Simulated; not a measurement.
AlGaN$_{2}$ in space group P-4m2 (No. 115; Al on 1c, Ga on 1a, N on 2g) under volume change, DFT-LDA with PAW potentials, shape and atoms relaxed at each volume. The 9×9×6 k-mesh holds Γ but not M, so the gap comes out too large wherever the conduction band has its minimum at M, as may happen under compression.

```
V (Å³/atom)  E − E(relaxed) (meV/atom)  P (GPa)  gap on the k-mesh (eV)
-----------  -------------------------  -------  ----------------------
9.680                             65.1    23.57                    3.46
9.999                             27.4    14.48                    3.45
10.318                             6.5     6.69                    3.28
10.637                             0.0     0.00                    3.05
10.957                             ___      ___                     ___
11.276                            22.3   -10.67                    2.62
11.595                             ___      ___                     ___
```

Q: Complete the blanks.

A: 
- 10.957, E − E(relaxed) (meV/atom): 5.9
- 10.957, P (GPa): -5.75
- 10.957, gap on the k-mesh (eV): 2.83
- 11.595, E − E(relaxed) (meV/atom): 47.9
- 11.595, P (GPa): -14.89
- 11.595, gap on the k-mesh (eV): 2.42

Q: What does a third-order Birch–Murnaghan fit give for V₀, B₀ and B′?

A: V₀ = 10.64 Å³/atom, B₀ = 206 GPa, B′ = 4.1.

The workflow started from a Materials Project entry (that database holds measured and hypothetical structures alike); the Crystallography Open Database copy checked does not list it. With Al and Ga taken as one species the cell has the higher symmetry F-43m, so it may be an ordered model of a mixed-site phase. Whether it is the stable phase at ambient conditions was not checked. Symmetry was held in the LDA relaxation; phonons on a q-mesh show no instability. Spin–orbit coupling is left out wherever it is not named.

Potentials: the later of the program's two PAW sets.
